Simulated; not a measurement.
An input:

Input:
```yaml
crystal:
  lattice:
    - [6.764264782, 0.0, 0.0]
    - [-3.382132391, 5.8580251391, 0.0]
    - [0.0, 0.0, 5.6707136981]
  atoms:
    - { symbol: Ti, position: [0.6516263759, 0.8258131879, 0.9974481485] }
    - { symbol: S, position: [0.0, 0.0, 0.2388203139] }
    - { symbol: S, position: [0.3320707315, 0.1660353658, 0.7525801216] }
    - { symbol: Ti, position: [0.1741868121, 0.3483736241, 0.9974481485] }
    - { symbol: S, position: [0.4997736415, 0.5002263585, 0.2530950132] }
    - { symbol: S, position: [0.8339646342, 0.6679292685, 0.7525801216] }
    - { symbol: Ti, position: [0.1741868121, 0.8258131879, 0.9974481485] }
    - { symbol: S, position: [0.4997736415, 0.999547283, 0.2530950132] }
    - { symbol: S, position: [0.8339646342, 0.1660353658, 0.7525801216] }
    - { symbol: Ti, position: [0.6666666667, 0.3333333333, 0.9977901469] }
    - { symbol: S, position: [0.000452717, 0.5002263585, 0.2530950132] }
    - { symbol: S, position: [0.3333333333, 0.6666666667, 0.7365373449] }
    - { symbol: H, position: [0.0, 0.0, 0.4795343443] }
kpoints:
  mp_grid: { grid: [7, 7, 7] }
basis: { xc_grid: 2 }
hamiltonian:
  xc: pbe
  dispersion: d3bj
  pseudopotentials: { paw: { folder: ./paw }, kind: paw }
scf:
  occupations: { method: gaussian, width: 0.05 }
relax:
  f_tol: 0.01
  max_steps: 60
  cell: { stress_tol: 0.015 }
output: { eigenvalues: true }
```

**Question.** How many symmetry operations and irreducible k-points will the run report?

**Answer.** 6 operations, 44 of 343 k-points.

**Question.** With a cutoff of 420 eV, how many plane waves at Γ?

**Answer.** 4435.

It took roughly 5 core-minutes on shared server cores.

Space group P3m1. The start of the workflow was typed in or built on a structure type; neither database checked (COD, Materials Project) lists it. Whether it is the stable phase at ambient conditions was not checked. The PBE+D3(BJ) relaxation kept the symmetry of its start; its stability against distortions is not shown here. The run is not spin-polarised.

Potentials: the earlier of the program's two PAW sets.

The program is a plane-wave DFT code.
